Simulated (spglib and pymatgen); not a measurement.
## ZrSi2: a form to analyse

An unreduced description of a crystal follows.

```cif
data_Si4Zr2
_chemical_formula_sum 'Si4 Zr2'
_space_group_name_H-M_alt 'P 1'
_space_group_IT_number 1
_cell_length_a 7.66027
_cell_length_b 3.67325
_cell_length_c 7.66027
_cell_angle_alpha 90.000
_cell_angle_beta 27.824
_cell_angle_gamma 90.000
loop_
_space_group_symop_operation_xyz
  'x, y, z'
loop_
_atom_site_label
_atom_site_type_symbol
_atom_site_fract_x
_atom_site_fract_y
_atom_site_fract_z
_atom_site_occupancy
Si1 Si 0.13252 0.72294 0.45601 1
Si2 Si 0.93423 0.22294 0.25772 1
Si3 Si 0.83131 0.72294 0.15480 1
Si4 Si 0.63302 0.22294 0.95651 1
Zr1 Zr 0.48868 0.72294 0.81217 1
Zr2 Zr 0.27686 0.22294 0.60035 1
```

**Question.** Reduce this cell to its standard setting and name the space group.

**Answer.** Orthorhombic, point group mmm, Pearson symbol oS12; the primitive cell holds 6 atoms. Sites, in one of the equivalent choices of origin:

Space group Cmcm (No. 63); a = 3.683 Å, b = 14.871 Å, c = 3.673 Å, α = β = γ = 90.00°

```tsv
atom	site	symmetry	x	y	z
Zr	4c	m2m	0.0000	0.1059	0.7500
Si	4c	m2m	0.0000	0.5515	0.2500
Si	4c	m2m	0.0000	0.2502	0.2500
```

The structure is the DFT-relaxed one (GGA, GGA+U or r2SCAN) of Materials Project entry mp-1515. Analysis: spglib and pymatgen, 0.01 Å.
